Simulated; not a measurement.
In2TeO2 in space group P-3m1 (No. 164; In on 2d, Te on 1b, O on 2d) under volume change, plane-wave PAW PBEsol, shape and atoms relaxed at each volume.

```tsv
V (Å³/atom)	E − E(relaxed) (meV/atom)	P (GPa)
15.865	51.2	11.56
16.388	21.2	6.96
16.911	5.0	3.11
17.434	0.0	0.00
17.957	4.5	-2.67
18.480	17.0	-4.88
19.003	35.8	-6.59
```

Task: What does a third-order Birch–Murnaghan fit give for V₀, B₀ and B′?

Result: V₀ = 17.43 Å³/atom, B₀ = 96.1 GPa, B′ = 5.3.

The start of the workflow was typed in or built on a structure type; neither database checked (COD, Materials Project) lists it. Whether it is the stable phase at ambient conditions was not checked. Symmetry was held in the PBEsol relaxation; whether a distortion lowers the energy is not shown. Scalar-relativistic: spin–orbit coupling is off unless named, which matters more the heavier the elements.

Potentials: the earlier of the program's two PAW sets. The files were generated under PBE; for other functionals the program regenerates the frozen cores, and for LDA and PBEsol the local potential too.
